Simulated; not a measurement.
**Question.** Free-standing sheets of Se, β-tellurene-type layer and MoS2, 1H layer are relaxed with the unnamed program at the r²SCAN+D4 level (PAW), and their levels computed with HSE06. Aligned at the vacuum level, what band offsets and what type of junction result?

**Answer.** Se: VBM -5.48, CBM -3.50 eV; MoS2: VBM -6.39, CBM -4.24 eV. Valence offset 0.91 eV (Se higher), conduction offset 0.74 eV (MoS2 lower): type II (staggered).

Natural alignment of Kohn–Sham levels: no interface dipole, strain or quasiparticle shift.

All cells were relaxed under the symmetry of their starts (and spin orders); stability against distortions was not tested throughout. Rows with no word on spin ran without spin polarisation. Scalar-relativistic: spin–orbit coupling is off unless named, which matters more the heavier the elements. Constructed layers (a layer type filled with these elements): Se, β-tellurene-type layer.

Potentials: the later of the program's two PAW sets.

Edges and masses are those of Kohn–Sham bands, whose gap is no quasiparticle gap.
